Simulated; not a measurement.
NiO2:
```
CELL_PARAMETERS angstrom
      4.33652     0.00000     0.00000
      0.00000     4.37427     0.00000
      0.00000     0.00000    28.00000
ATOMIC_POSITIONS crystal
  Ni 0.00000 0.00000 0.50000
  Ni 0.50000 0.50000 0.50000
  O  0.10388 0.39316 0.48561
  O  0.89612 0.60684 0.51439
  O  0.39612 0.89316 0.48561
  O  0.60388 0.10684 0.51439
```
The layer is periodic in x and y and isolated along z.

In-plane strain on the r²SCAN+D4-relaxed layer, atoms relaxed; the unnamed program at the r²SCAN+D4 level (PAW). Band edges on the k-mesh, from the upper vacuum level. Strained cells keep their symmetry and size, so buckling under compression is not allowed; words on stability below refer to the unstrained layer.

```tsv
strain x / y (%)	ΔE (meV/atom)	tension xx (N/m)	tension yy (N/m)	thickness (Å)	VBM (eV)	CBM (eV)
-4 / -4	…	…	…	…	…	…
-2 / -2	11.5	-2.63	-3.32	0.89	-5.36	-4.14
-1 / 0	…	…	…	…	…	…
0 / -1	1.5	-0.09	-1.52	0.83	-5.33	-4.34
0 / 0	0.0	0.00	0.00	0.81	-5.33	-4.42
0 / 1	1.4	0.10	1.45	0.79	-5.33	-4.49
1 / 0	1.2	1.20	0.10	0.78	-5.31	-4.48
2 / 2	11.2	2.56	2.99	0.72	-5.31	-4.69
4 / 4	44.3	4.99	5.63	0.64	-5.30	-4.95
```

Task: Complete the blanks.

Result: 
- -4 / -4, ΔE (meV/atom): 46.2
- -4 / -4, tension xx (N/m): -5.28
- -4 / -4, tension yy (N/m): -6.98
- -4 / -4, thickness (Å): 0.98
- -4 / -4, VBM (eV): -5.40
- -4 / -4, CBM (eV): -3.92
- -1 / 0, ΔE (meV/atom): 1.2
- -1 / 0, tension xx (N/m): -1.22
- -1 / 0, tension yy (N/m): -0.09
- -1 / 0, thickness (Å): 0.83
- -1 / 0, VBM (eV): -5.35
- -1 / 0, CBM (eV): -4.35

Space group P2_1/c (puckered pentagonal (PdSe2)-type). The layer was typed in or built on a layer type; whether it exists free-standing was not checked. Symmetry was held in the r²SCAN+D4 relaxation; whether a distortion lowers the energy is not shown. The run is not spin-polarised. No Hubbard U is applied.

Potentials: the later of the program's two PAW sets.

Edges and masses are those of Kohn–Sham bands, whose gap is no quasiparticle gap.
